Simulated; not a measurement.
How the vibrations of Sb2Au change with volume

The calculation used DFT LDA, scalar-relativistic, plane waves, PAW. Cutoff 420 eV, 12×12×12 k-points (Γ-centred), Fermi-Dirac smearing of 0.15 eV. No spin polarisation. Phonons by linear response, acoustic sum rule imposed.

The cell, relaxed at this level:
```cif
data_structure
_symmetry_space_group_name_H-M 'Fm-3m'
_symmetry_Int_Tables_number 225
_cell_length_a 6.7239
_cell_length_b 6.7239
_cell_length_c 6.7239
_cell_angle_alpha 90.000
_cell_angle_beta 90.000
_cell_angle_gamma 90.000
_cell_volume 304.00
loop_
_atom_site_label
_atom_site_type_symbol
_atom_site_symmetry_multiplicity
_atom_site_Wyckoff_symbol
_atom_site_fract_x
_atom_site_fract_y
_atom_site_fract_z
_atom_site_occupancy
Sb1 Sb 8 c 0.25000 0.75000 0.75000 1
Au1 Au 4 a 0.00000 0.00000 0.00000 1
```

In a metal, frequencies depend on the k mesh and the smearing, soft modes most. Spin–orbit coupling is left out, which can shift energies with elements as heavy as these.

Cells at 0.98 and 1.02 times the equilibrium volume were relaxed in shape and atoms as far as symmetry leaves them free; γ = −d ln ν / d ln V, modes matched by rank.

(1) Give the optical frequencies at Γ (cm⁻¹) at the three volumes and the mode Grüneisen parameters.

(2) What pressures hold the two strained cells, and what bulk modulus follows?

## Answers

(1)
| 0.98 V | V | 1.02 V | γ | degeneracy |
| --- | --- | --- | --- | --- |
| 93 | 87 | 82 | 3.13 | 3 |
| 113 | 107 | 102 | 2.51 | 3 |

(2) 1.88 GPa at 0.98 V and -1.67 GPa at 1.02 V, so B = −dP/d ln V ≈ 89 GPa.

Wall times, where recorded: LDA single point (2 runs, 3 atoms), 8.5 to 12 s each; LDA cell relaxation (3 atoms), 64 s; LDA phonon run (3 runs), 1.9 to 3.2 min each. They ran on one thread of Arm Neoverse N1 or Arm Neoverse V1. Launch command: `dft run input.yaml --threads 1 --pin off --max-ram 3072MiB --backend cpu --events-out ev --progress --plain --runs-dir out`. The times give a sense of scale, and aren't a controlled comparison. The hosts were shared with other jobs. The program was a development build.
